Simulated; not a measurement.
Nb2OSeTe:
```xyz
5
Lattice="4.1400 0.0000 0.0000 0.0000 4.1400 0.0000 0.0000 0.0000 34.0000" Properties=species:S:1:pos:R:3 pbc="T T F"
O      0.0000     0.0000    16.5921
Nb     2.0700     0.0000    16.8885
Nb     0.0000     2.0700    16.8885
Te     2.0700     2.0700    18.8948
Se     2.0700     2.0700    15.1052
```
The run is spin-polarised; directions of the spins, atom by atom: 0 ↑ ↓ 0 0.
The layer is periodic in x and y and isolated along z.

Relaxed with r²SCAN+D4. Special points in fractions of this cell's reciprocal vectors: M (0.500, 0.500, 0.000); Γ (0.000, 0.000, 0.000); X (0.000, 0.500, 0.000).

Question: List the band energies nearest the Fermi level at these points for DFT-r²SCAN+D4 with PAW potentials.

Answer: In eV from the Fermi level; about four levels below and three above (degenerate sets whole), none deeper than 8.9 eV; points with the same levels are listed once.

```json
[
 {"k": "M ↑", "below": "-3.08 -2.98 -1.46 -0.90", "above": "0.55 1.69 2.07"},
 {"k": "Γ ↑", "below": "-2.07 -1.77 -1.74 -0.79", "above": "0.53 1.14 1.43"},
 {"k": "X ↑", "below": "-2.85 -2.63 -0.49 -0.36", "above": "0.46 0.54 1.70"},
 {"k": "X ↓", "below": "-2.82 -2.42 -0.68 -0.49", "above": "0.90 0.93 1.41"}
]
```

Space group P4mm (V2Se2O-type). The layer was typed in or built on a layer type; whether it exists free-standing was not checked. The r²SCAN+D4 relaxation kept the symmetry of its start, as lowered by the spin order; its stability against distortions is not shown here. The final state is antiferromagnetic, chosen from 3 collinear starts compared on coarse meshes (two were the same antiferromagnetic order with spins reversed, and the ferromagnetic one lost its moments), not a proven ground state. Other orbital occupations within this spin state were not tried. No Hubbard U is applied. Point labels and valley counts follow the cell and symmetry of the run, lower than the named group. Spin–orbit coupling is left out wherever it is not named.

Potentials: the later of the program's two PAW sets.
